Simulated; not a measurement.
A run. Input:

Input:
```yaml
crystal:
  lattice:
    - [3.7018892413, 0.0, 0.0]
    - [-1.8509446206, 3.205930125, 0.0]
    - [0.0, 0.0, 5.4613075499]
  atoms:
    - { symbol: Pt, position: [0.0, 0.0, 0.0] }
    - { symbol: Pt, position: [0.0, 0.0, 0.5] }
    - { symbol: S, position: [0.3333333333, 0.6666666667, 0.25] }
    - { symbol: S, position: [0.6666666667, 0.3333333333, 0.75] }
kpoints:
  mp_grid: { grid: [13, 13, 8] }
basis: { xc_grid: 2 }
hamiltonian:
  xc: pbesol
  pseudopotentials: { paw: { folder: ./paw }, kind: paw }
scf:
  occupations: { method: gaussian, width: 0.05 }
relax:
  f_tol: 0.002
  max_steps: 60
  cell: { stress_tol: 0.015 }
output: { eigenvalues: true }
```

Output (shortened):

```
Pseudopotential: Pt, paw, valence charge 18
Pseudopotential: S, paw, valence charge 6
Functional definition: PBEsol
Crystal: 4 atoms, lattice volume = 64.815 Å³
Basis set: ecut = 420 eV, 1255 PW (Γ), exchange–correlation on 50×50×80 points (8 copies of the dense FFT grid, shifted against one another)
Bands: 29, of which v1, the nominal top of the filled ones, is band 24 counted from 1 (23 counted from 0)
Symmetry: 24 space group operations
Space group: P63/mmc (ITA 194), of the structure as read, at distance tolerance 4.0e-5 Å
k-points: 105 of 1352
SCF 1 converged in 8 iterations: F = -26540.527130 eV  dr2 = 9.41e-9
relax step   1: F+E_penalty+E_count = -26540.52712974 eV  Δ(F+E_penalty+E_count) = +0.000e0 eV  max|allowed force component| = 6.476e-17 eV/Å  Δτ_max = 0.0000 Å  P = -0.155 GPa  Ω = 64.815 Å³  (8 SCF iters, dr2 threshold 1.00e-7 eV, accepted)
Crystal: 4 atoms, lattice volume = 64.734 Å³
SCF 2 converged in 6 iterations: F = -26540.527248 eV  dr2 = 6.54e-11
relax step   2: F+E_penalty+E_count = -26540.52724769 eV  Δ(F+E_penalty+E_count) = -1.180e-4 eV  max|allowed force component| = 1.388e-17 eV/Å  Δτ_max = 0.0000 Å  P = +0.020 GPa  Ω = 64.734 Å³  energy of the carried Pulay correction = +2.575e-5 eV  (6 SCF …
Crystal: 4 atoms, lattice volume = 64.745 Å³
SCF 3 converged in 6 iterations: F = -26540.527248 eV  dr2 = 2.73e-11
relax step   3: F+E_penalty+E_count = -26540.52724821 eV  Δ(F+E_penalty+E_count) = -5.198e-7 eV  max|allowed force component| = 7.401e-17 eV/Å  Δτ_max = 0.0000 Å  P = -0.035 GPa  Ω = 64.745 Å³  energy of the carried Pulay correction = +2.007e-5 eV  (6 SCF …
Crystal: 4 atoms, lattice volume = 64.734 Å³
SCF 4 converged in 6 iterations: F = -26540.527255 eV  dr2 = 5.16e-12
relax step   4: F+E_penalty+E_count = -26540.52725514 eV  Δ(F+E_penalty+E_count) = -6.927e-6 eV  max|allowed force component| = 1.064e-16 eV/Å  Δτ_max = 0.0000 Å  P = +0.000 GPa  Ω = 64.734 Å³  energy of the carried Pulay correction = +2.434e-5 eV  (6 SCF …
Crystal: 4 atoms, lattice volume = 64.734 Å³
SCF 5 converged in 9 iterations: F = -26540.527231 eV  dr2 = 6.22e-16
relax step   5: F+E_penalty+E_count = -26540.52723095 eV  Δ(F+E_penalty+E_count) = +2.419e-5 eV  max|allowed force component| = 9.252e-17 eV/Å  Δτ_max = 0.0000 Å  P = +0.000 GPa  Ω = 64.734 Å³  stress off target by 6.78e-4 GPa  SCF on the basis re-selected at …
SCF converged after 9 iterations
Stability not checked: this state was not tested for a lower state beside it, because too few of the mixer's solves of this state at the end of the SCF gave a …
Free energy (F): -26540.527231 eV
Harris-Foulkes:  -26540.527231 eV  (|F-HF|=7.28e-12)
Internal energy: -26540.523661 eV  (E = F + TS)
E sigma→0 (E₀):  -26540.525446 eV
Entropy (-TS):   -0.003570 eV (-0.892 meV/atom)
Fermi energy:    15.566694 eV
--- Per-component energies (eV) ---
  E_band       = -452.520167
  E_kinetic    = 1407.592212
  E_local      = -4328.313485  (includes V_loc(G=0)·N_el)
  E_nonlocal   = 485.942961
  E_hartree    = 1674.677318
  E_xc         = -637.710512
  E_vxc        = -706.677104  (∫ρ·V_xc dr)
  E_paw        = -19877.074827  (= ΣΔE_a)
  E_vpaw       = -660.421642  (= ΣTr[D̂ρ^β])
  E_aug_tail   = 0.002252  (compensation charges beyond the density's cutoff)
  E_ewald      = -5266.337542
  E_core_change = 0.697961  (= ΣΔE_core)
  E_smearing   = -0.003570  (= −TS)
  E_closure    = 0.000000  (closes the sum)
  Σ components = -26540.527231   (vs F -26540.527231, Δ=0.00e0)
--- Forces (eV/Å), atoms counted from 1 ---
  atom   1  Pt     0.00000000     0.00000000     0.00000000
  atom   2  Pt     0.00000000     0.00000000     0.00000000
  atom   3  S      0.00000000     0.00000000     0.00000000
  atom   4  S      0.00000000     0.00000000     0.00000000
  max |Σ_I F_I| component: 0.0 eV/Å
--- Stress (GPa, compression-positive) ---
        0.000678       0.000000       0.000000
        0.000000       0.000678       0.000000
        0.000000       0.000000      -0.000017
  P = ⅓ Tr σ = 0.0004 GPa (0.004 kbar)
--- Band table (eV; the first three rows and the last of 105) ---
  k-point 0: bands = ["-83.1663", "-83.1523", "-37.5646", "-37.2723", "-37.2723", "-37.2633", "-37.2429", "-37.2429", "-0.2390", "1.9588", "7.3212", "8.6706", "8.6706", "9.6790", "11.3046", "11.3046", "11.8964", "11.8964", "12.8971", "12.8971", "13.6448", …
  k-point 1: bands = ["-83.1658", "-83.1528", "-37.5533", "-37.2750", "-37.2712", "-37.2712", "-37.2440", "-37.2440", "-0.1779", "1.8305", "7.5217", "8.7372", "8.7372", "9.7795", "11.3618", "11.3618", "11.5055", "11.5055", "13.0242", "13.0242", "13.3889", …
  k-point 2: bands = ["-83.1642", "-83.1543", "-37.5211", "-37.3081", "-37.2680", "-37.2680", "-37.2472", "-37.2472", "0.0017", "1.5023", "8.0605", "8.9351", "8.9351", "10.0202", "10.8613", "10.8613", "11.5296", "11.5296", "12.6671", "12.8629", "12.8629", …
  k-point 104: bands = ["-83.1591", "-83.1591", "-37.4136", "-37.4136", "-37.2668", "-37.2668", "-37.2651", "-37.2651", "1.5402", "1.5402", "8.4619", "8.4619", "8.8716", "8.8716", "9.8128", "9.8128", "12.2304", "12.2304", "12.5042", "12.5042", "13.5193", …
--- Relaxed structure (4 steps of the walk, 4 accepted, 1 SCFs on fresh bases) ---
  F+E_penalty+E_count = -26540.52723095 eV   max|allowed force component| = 9.252e-17 eV/Å   (the final SCF, on the basis selected at the relaxed cell)
  cell:  # Å, volume = 64.7340 Å³
    - [3.6972699255212667, -2.883137603912968e-11, 0.0]
    - [-1.8486349627356644, 3.201929680164032, 0.0]
    - [0.0, 0.0, 5.468136150597375]
  atoms:
    - { symbol: Pt, position: [0.0, 0.0, 0.0] }
    - { symbol: Pt, position: [0.0, 0.0, 0.5000000000000001] }
    - { symbol: S, position: [0.3333333333333333, 0.6666666666666666, 0.25000000000000006] }
    - { symbol: S, position: [0.6666666666666667, 0.33333333333333337, 0.7500000000000002] }
```

Cost: very roughly 40 core-seconds on shared cores.

Space group P6_3/mmc (NiAs type). The start of the workflow was typed in or built on a structure type; neither database checked (COD, Materials Project) lists it. COD files the formula under space group No. 131. Its standing as an ambient phase is unchecked. Symmetry was held in the PBEsol relaxation; whether a distortion lowers the energy is not shown. No spin polarisation was allowed. Scalar-relativistic: spin–orbit coupling is off unless named, which matters more the heavier the elements.

Potentials: the earlier of the program's two PAW sets. The files were generated under PBE; for other functionals the program regenerates the frozen cores, and for LDA and PBEsol the local potential too.

The program is a plane-wave DFT code.
